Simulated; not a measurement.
Input:

Input:
```yaml
crystal:
  lattice:
    - [2.8728295534, 0.0, 0.0]
    - [-1.4364147767, 2.4879433739, 0.0]
    - [0.0, 0.0, 14.4250106839]
  atoms:
    - { symbol: Ga, position: [0.3333333333, 0.6666666667, 0.75] }
    - { symbol: Ga, position: [0.6666666667, 0.3333333333, 0.25] }
    - { symbol: Mo, position: [0.3333333333, 0.6666666667, 0.0956163749] }
    - { symbol: Mo, position: [0.6666666667, 0.3333333333, 0.5956163749] }
    - { symbol: Mo, position: [0.6666666667, 0.3333333333, 0.9043836251] }
    - { symbol: Mo, position: [0.3333333333, 0.6666666667, 0.4043836251] }
    - { symbol: N, position: [0.0, 0.0, 0.0] }
    - { symbol: N, position: [0.0, 0.0, 0.5] }
kpoints:
  mp_grid: { grid: [16, 16, 3] }
  band_path:
    path:
      - [[0.0, 0.0, 0.0], [0.5, 0.0, 0.0], [0.3333333333, 0.3333333333, 0.0], [0.0, 0.0, 0.0], [0.0, 0.0, 0.5], [0.5, 0.0, 0.5], [0.3333333333, 0.3333333333, 0.5], [0.0, 0.0, 0.5]]  # Γ-M-K-Γ-A-L-H-A
      - [[0.5, 0.0, 0.5], [0.5, 0.0, 0.0]]  # L-M
      - [[0.3333333333, 0.3333333333, 0.5], [0.3333333333, 0.3333333333, 0.0]]  # H-K
    npoints: 12
basis: { xc_grid: 2 }
hamiltonian:
  xc: pbe
  pseudopotentials: { paw: { folder: ./paw }, kind: paw }
scf:
  n_extra_bands: 16
  convergence: { dr2_threshold: 0.0000000001 }
  occupations: { method: gaussian, width: 0.05 }
checkpoint: { write: metal.run }
output:
  forces: true
  stress: true
  eigenvalues: true
  cutoff_correction: 700 eV
  dos:
    e_range: [-15.0, 12.0]
    de: 0.05
    nscf_kmesh: { grid: [25, 25, 5] }
    projected: { site_lists: { cell: [Ga, Mo, N] } }
```

Output (shortened):

```
Pseudopotential: Ga, paw, valence charge 13
Pseudopotential: Mo, paw, valence charge 14
Pseudopotential: N, paw, valence charge 5
Functional definition: PBE
Crystal: 8 atoms, lattice volume = 103.102 Å³
Basis set: ecut = 420 eV, 2029 PW (Γ), exchange–correlation on 40×40×200 points (8 copies of the dense FFT grid, shifted against one another)
Bands: 62, of which v1, the nominal top of the filled ones, is band 46 counted from 1 (45 counted from 0)
Symmetry: 24 space group operations
Space group: P63/mmc (ITA 194), of the structure as read, at distance tolerance 4.7e-5 Å
k-points: 60 of 768
SCF iter   1: F=—  HF=-28172.175655 eV  |F-HF|=—  |Δ(HF+E_count)|=         —  Δρ=1.35e-1  dr2=8.34e1  ethr=3.10e-3  ⟨swp⟩=5.8  Hψ=14695  notcnv=0  defer=32
preconditioner: auto → Kerker (q_TF=auto, 2.677 Å⁻¹)
SCF iter   2: F=—  HF=-28164.886125 eV  |F-HF|=—  |Δ(HF+E_count)|=    7.29e0  Δρ=8.01e-2  dr2=3.52e1  ethr=3.10e-3  ⟨swp⟩=2.9  Hψ=7054  notcnv=0  defer=537
SCF iter   3: F=—  HF=-28160.147713 eV  |F-HF|=—  |Δ(HF+E_count)|=    4.74e0  Δρ=2.62e-2  dr2=2.78e0  ethr=3.10e-3  ⟨swp⟩=3.4  Hψ=7985  notcnv=0  defer=540
SCF iter   4: F=—  HF=-28159.624104 eV  |F-HF|=—  |Δ(HF+E_count)|=   5.24e-1  Δρ=1.42e-2  dr2=6.23e-1  ethr=3.02e-3  ⟨swp⟩=2.2  Hψ=6442  notcnv=0  defer=506
SCF iter   5: F=—  HF=-28159.479200 eV  |F-HF|=—  |Δ(HF+E_count)|=   1.45e-1  Δρ=4.32e-3  dr2=2.67e-2  ethr=6.77e-4  ⟨swp⟩=2.2  Hψ=5406  notcnv=0  defer=504
SCF iter   6: F=—  HF=-28159.477318 eV  |F-HF|=—  |Δ(HF+E_count)|=   1.88e-3  Δρ=1.53e-3  dr2=5.33e-3  ethr=2.90e-5  ⟨swp⟩=2.3  Hψ=6183  notcnv=0  defer=493
SCF iter   7: F=—  HF=-28159.476385 eV  |F-HF|=—  |Δ(HF+E_count)|=   9.33e-4  Δρ=3.04e-4  dr2=9.78e-5  ethr=5.79e-6  ⟨swp⟩=2.0  Hψ=4154  notcnv=0  defer=493
SCF iter   8: F=—  HF=-28159.476343 eV  |F-HF|=—  |Δ(HF+E_count)|=   4.17e-5  Δρ=7.13e-5  dr2=3.85e-6  ethr=1.06e-7  ⟨swp⟩=2.0  Hψ=4884  notcnv=0  defer=493
SCF iter  14: F=-28159.476338 eV  HF=-28159.476338 eV  |F-HF|=2.91e-11  |Δ(HF+E_count)|=  8.00e-11  Δρ=7.80e-8  dr2=8.31e-12  ethr=1.00e-12  ⟨swp⟩=4.0  Hψ=8963  notcnv=0
SCF 1 converged in 14 iterations: F = -28159.476338 eV  dr2 = 8.31e-12
NSCF: frozen V_eff on 111 k-points
NSCF: frozen V_eff on 195 k-points
SCF converged after 14 iterations
Free energy (F): -28159.476338 eV
Harris-Foulkes:  -28159.476338 eV  (|F-HF|=2.91e-11)
Internal energy: -28159.468694 eV  (E = F + TS)
E sigma→0 (E₀):  -28159.472516 eV
Entropy (-TS):   -0.007645 eV (-0.956 meV/atom)
Estimated correction to a cutoff of 700 eV: -0.012241 eV
Fermi energy:    18.472259 eV
--- Per-component energies (eV) ---
  E_band       = -169.295404
  E_kinetic    = 2172.272633
  E_local      = -5556.734849  (includes V_loc(G=0)·N_el)
  E_nonlocal   = 477.568020
  E_hartree    = 2683.720545
  E_xc         = -951.487741
  E_vxc        = -1143.173544  (∫ρ·V_xc dr)
  E_paw        = -17083.035242  (= ΣΔE_a)
  E_vpaw       = -1486.670143  (= ΣTr[D̂ρ^β])
  E_aug_tail   = 0.001487  (compensation charges beyond the density's cutoff)
  E_ewald      = -9901.773548
  E_smearing   = -0.007645  (= −TS)
  E_closure    = 0.000000  (closes the sum)
  Σ components = -28159.476338   (vs F -28159.476338, Δ=0.00e0)
  [band-id]    e_kinetic+e_local+e_nonlocal+2·e_hartree+e_vxc+e_vpaw+e_augmentation_tail = -169.295306   (vs E_band -169.295404, Δ=9.82e-5)
--- Forces (eV/Å), atoms counted from 1 ---
  atom   1  Ga     0.00000000     0.00000000     0.00000000
  atom   2  Ga     0.00000000     0.00000000     0.00000000
  atom   3  Mo     0.00000000     0.00000000    -0.00093631
  atom   4  Mo     0.00000000     0.00000000    -0.00093631
  atom   5  Mo     0.00000000     0.00000000     0.00093631
  atom   6  Mo     0.00000000     0.00000000     0.00093631
  atom   7  N      0.00000000     0.00000000     0.00000000
  atom   8  N      0.00000000     0.00000000     0.00000000
  max |Σ_I F_I| component: 2.31e-17 eV/Å
--- Stress (GPa, compression-positive) ---
       -0.001530       0.000000       0.000000
        0.000000      -0.001530       0.000000
        0.000000       0.000000      -0.002707
  P = ⅓ Tr σ = -0.0019 GPa (-0.019 kbar)
--- Band table (eV; the first three rows and the last of 60) ---
  k-point 0: bands = ["-43.2054", "-43.2053", "-43.1778", "-43.1777", "-17.5644", "-17.5588", "-17.2533", "-17.2472", "-16.8049", "-16.8049", "-16.8048", "-16.8048", "-16.7916", "-16.7916", "-16.7915", "-16.7915", "1.6459", "1.6688", "3.3202", "3.3202", …
  k-point 1: bands = ["-43.2054", "-43.2053", "-43.1778", "-43.1777", "-17.5630", "-17.5602", "-17.2517", "-17.2487", "-16.8048", "-16.8048", "-16.8048", "-16.8048", "-16.7916", "-16.7916", "-16.7915", "-16.7915", "1.6516", "1.6630", "3.3202", "3.3202", …
  k-point 2: bands = ["-43.2003", "-43.2002", "-43.1732", "-43.1730", "-17.5557", "-17.5503", "-17.2494", "-17.2436", "-16.8421", "-16.8420", "-16.8271", "-16.8270", "-16.8145", "-16.8144", "-16.7983", "-16.7983", "1.6837", "1.7041", "3.3155", "3.3156", …
  k-point 59: bands = ["-43.0479", "-43.0479", "-43.0458", "-43.0458", "-17.5361", "-17.5360", "-17.4817", "-17.4814", "-17.4026", "-17.4023", "-17.3696", "-17.3694", "-17.1981", "-17.1971", "-17.1784", "-17.1776", "2.6166", "2.6206", "3.3726", "3.3726", …
```

Cost: very roughly 3 core-minutes on shared cores.

Space group P6_3/mmc. The start of the workflow was typed in or built on a structure type; neither database checked (COD, Materials Project) lists it. Its standing as an ambient phase is unchecked. The cell was relaxed with PBE under the symmetry of its start; its stability against distortions is not shown here. The run is not spin-polarised. Scalar-relativistic: spin–orbit coupling is off unless named, which matters more the heavier the elements.

Potentials: the earlier of the program's two PAW sets.

The program is a plane-wave DFT code.
